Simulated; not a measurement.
NaTcO4 in space group I4_1/a (No. 88; Tc on 4a, Na on 4b, O on 16f) under volume change, r²SCAN in a plane-wave PAW code, shape and atoms relaxed at each volume.

```
V (Å³/atom)  E − E(relaxed) (meV/atom)  P (GPa)  gap on the k-mesh (eV)
-----------  -------------------------  -------  ----------------------
12.441                            14.0     4.02                    2.97
12.851                               ?        ?                       ?
13.261                             1.4     1.11                    3.12
13.671                             0.0     0.00                    3.19
14.081                               ?        ?                       ?
14.492                             4.2    -1.59                    3.31
14.902                             8.9    -2.14                    3.37
```

Problem. Fill in the missing entries.

Solution. 
- 12.851, E − E(relaxed) (meV/atom): 5.8
- 12.851, P (GPa): 2.40
- 12.851, gap on the k-mesh (eV): 3.04
- 14.081, E − E(relaxed) (meV/atom): 1.1
- 14.081, P (GPa): -0.84
- 14.081, gap on the k-mesh (eV): 3.25

Problem. What does a third-order Birch–Murnaghan fit give for V₀, B₀ and B′?

Solution. V₀ = 13.68 Å³/atom, B₀ = 32.2 GPa, B′ = 5.8.

Problem. How does the gap respond to pressure near equilibrium?

Solution. dE_g/d ln V ≈ 2.2 eV, so dE_g/dP = −(dE_g/d ln V)/B₀ ≈ -69 meV/GPa (for the gap sampled on this mesh).

The workflow started from an entry of the Crystallography Open Database (COD, 296 K). Its standing as an ambient phase is unchecked. The cell was relaxed with r²SCAN under the symmetry of its start; its stability against distortions is not shown here. The run is not spin-polarised. Spin–orbit coupling is left out wherever it is not named.

Potentials: the later of the program's two PAW sets (Tc and Pm come from another file).
